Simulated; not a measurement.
**LiNbO2: start and end of a relaxation**

The guess for LiNbO2 was proposed by analogy with related compounds (R3m, No. 160). Its size is a guess.

start:

Space group R3m:H (No. 160). a = 2.940 Å, b = 2.940 Å, c = 15.900 Å, α = 90.00°, β = 90.00°, γ = 120.00°
```json
{"atom": "Li", "site": "3a", "symmetry": "3m", "x": "0.0000", "y": "0.0000", "z": "0.1667"}
{"atom": "Nb", "site": "3a", "symmetry": "3m", "x": "0.0000", "y": "0.0000", "z": "0.0000"}
{"atom": "O", "site": "3a", "symmetry": "3m", "x": "0.3333", "y": "0.6667", "z": "0.2527"}
{"atom": "O", "site": "3a", "symmetry": "3m", "x": "0.6667", "y": "0.3333", "z": "0.0813"}
```

All numbers below come from an electronic-structure code, DFT PBE, scalar-relativistic, plane waves, PAW. Cutoff 420 eV, Gaussian smearing, Γ-centred meshes. Cell and atoms relax first on a coarse mesh, the cell is then made exact in the group found at 0.06 to 0.08 Å, and last on a converged mesh; the steps can't lower the symmetry of their start. No spin polarisation.

end:

Space group R3m:H (No. 160). a = 2.913 Å, b = 2.913 Å, c = 16.042 Å, α = 90.00°, β = 90.00°, γ = 120.00°
| atom | site | symmetry | x | y | z |
| --- | --- | --- | --- | --- | --- |
| Li | 3a | 3m | 0.0000 | 0.0000 | 0.1708 |
| Nb | 3a | 3m | 0.6667 | 0.3333 | 0.3324 |
| O | 3a | 3m | 0.3333 | 0.6667 | 0.2489 |
| O | 3a | 3m | 0.6667 | 0.3333 | 0.0820 |

The symmetry stays R3m (No. 160). The volume per atom shrinks by 0.9 %, from 9.9 to 9.8 Å³. The shortest distance goes from 2.13 Å (Nb–O) to 2.10 Å (Li–O).

```
Volume per atom                             : 9.83 Å³
Density                                     : 5.57 g/cm³
Energy over the elements                    : −2.367 eV/atom
Gap on the 12×12×12 mesh of the 4-atom cell : 1.65 eV
```

The zero of energy is the elements' standard structures at the same level (O₂ as a molecule); no fitted shifts are applied.

The last run used Gaussian smearing of 0.02 eV. Kohn–Sham gaps at this level usually fall short of measured ones. A later test with randomly moved atoms came back to the same energy, though modes that don't fit the test's cell weren't probed. Another cell of the same search, in P6_3/mmc, lies 22 meV/atom lower, so this cell isn't the stable form at this level.

Timing: 3 of the runs behind this (PBE cell relaxation; inputs of 4 to 8 atoms) needed 3.4 to 22 s of wall time each, on one thread of AMD EPYC 9R45 (Zen 5). Launch command: `dft run input.yaml --threads 1 --pin off --max-ram 2560MiB --backend cpu --events-out ev --progress --plain --runs-dir out`. The hosts were shared, so the times are rough. The program was a development build.
